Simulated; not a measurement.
ScAl3:
```
CELL_PARAMETERS angstrom
      4.08553     0.00000     0.00000
      0.00000     4.08553     0.00000
      0.00000     0.00000     4.08553
ATOMIC_POSITIONS crystal
  Al 0.00000 0.50000 0.50000
  Al 0.50000 0.50000 0.00000
  Al 0.50000 0.00000 0.50000
  Sc 0.00000 0.00000 0.00000
```

Relaxed with r²SCAN.

Question: Decompose the optical modes at the zone centre into irreducible representations, and say which are infrared and Raman allowed.

Answer: Point group m-3m: Γ_opt = 2T1u + T2u. Infrared: T1u. Raman: none.

Question: Assign frequencies (DFPT, r²SCAN in a plane-wave PAW code).

Answer: T1u 245, T2u 268, T1u 345 cm⁻¹.

Space group Pm-3m (Cu3Au type). The r²SCAN relaxation kept the symmetry of its start; of distortions, only those at the zone centre were tested. The run is not spin-polarised. As this level gives no gap, phonon frequencies hold no LO–TO term and depend on the k-mesh and smearing (Fermi–Dirac, 0.1 eV here).

Potentials: the later of the program's two PAW sets.
